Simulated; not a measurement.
Relaxed ZrS$_{2}$ (CdI2 type):

```yaml
crystal:
  lattice:
    - [3.63482, 0.00000, 0.00000]
    - [-1.81741, 3.14785, 0.00000]
    - [0.00000, 0.00000, 5.71966]
  atoms:
    - { symbol: Zr, position: [0.00000, 0.00000, 0.00000] }
    - { symbol: S, position: [0.33333, 0.66667, 0.25534] }
    - { symbol: S, position: [0.66667, 0.33333, 0.74466] }
```

In each cell atom 3 (S, nearest neighbour Zr at 2.557 Å; its periodic images, 3.6 Å or more away, move with it) moves by s·(0.000, 0.000, 1.000) (along Cartesian z), the rest being held.

These are PBE-D3(BJ) (plane waves to 420 eV, PAW, scalar-relativistic) values and carry that method's errors. k mesh 8×8×5 (Γ-centred), Fermi-Dirac smearing 0.05 eV. E stands for the smeared free energy. As the smearing reaches across the gap at some points, energies and forces of such displacements shift with the k mesh and the smearing. ZrS2 is run without spin polarisation. ZrS2 was relaxed with its symmetry unable to fall. The zero of ΔE is the undisplaced structure.

Q: Predict the ΔE (meV/cell) at s (Å) = -0.770, -0.462, -0.154, 0.154, 0.770.

A: 
| s (Å) | ΔE (meV/cell) |
|---|---|
| -0.770 | 2178 |
| -0.462 | 905 |
| -0.154 | 111 |
| 0.154 | 118 |
| 0.770 | 2938 |

(For displaced atoms, the force is minus the slope of the energy, and its curvature is a force constant, which sets phonon frequencies.)
